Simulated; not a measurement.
Infrared lines of transverse zone-centre modes from r²SCAN+D4 in a plane-wave PAW code:

| ω (cm⁻¹) | relative intensity |
|---|---|
| 112 | 100 |
| 251 | 3.4 |

Task: Which of these materials gives this?
A) ZrSe2, CdI2 type
B) SiSe2, Ibam (Se on 8j, Si on 4a)
C) PbI2, CdI2 type

Result: A, ZrSe2, CdI2 type

Space group P-3m1 (CdI2 type). The r²SCAN+D4 relaxation kept the symmetry of its start; phonons on a q-mesh show no instability. The run is not spin-polarised.

Potentials: the later of the program's two PAW sets.
